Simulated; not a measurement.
CdF3: balancing the decomposition

The calculation used DFT PBE, scalar-relativistic, plane waves, PAW. All cells share a 420 eV cutoff and Γ-centred k meshes spaced at most about 0.3 Å⁻¹ (about 0.25 or finer for metals, 2π included). Spin is collinear in cells that carry moments; the others ran without spin or lost their moments.

Formation energies are uncorrected and refer to the elements' standard structures at the same level (F₂ as a molecule).

Temperature and zero-point effects are left out. Another magnetic order may lie lower.

A trial structure of CdF3 (reached from: Sr3Ca type (Fm-3m); relaxed: space group Fm-3m (No. 225), a = 5.685 Å) has a formation energy of -1.313 eV/atom. At its composition the lowest mixture among the elements and 1 reference phase computed alike (others may be missing) consists of these:

| phase | source | ΔE_f (eV/atom) |
| --- | --- | --- |
| F2 (gas) | element | 0.000 |
| CdF2 (Fm-3m) | Materials Project | -2.177 |

Question: Write the balanced decomposition and find its energy per atom, per formula unit and per mole of formula units.

Answer: Balancing Cd and F gives 2 CdF3 → F2 + 2 CdF2. The left side holds 8 atoms, and the products take 2/8 (F2) and 6/8 (CdF2) of them. The mixture therefore lies at 2/8 × (0.000) + 6/8 × (-2.177) = -1.633 eV/atom. The reaction energy is -1.633 − (-1.313) = -0.320 eV/atom. Times 4 atoms that is -1.280 eV per CdF3, and times 96.485 it is -124 kJ per mole of CdF3. Decomposition is downhill, so the trial structure is unstable against this mixture. Entropy of the gas would favour the products further at finite temperature.
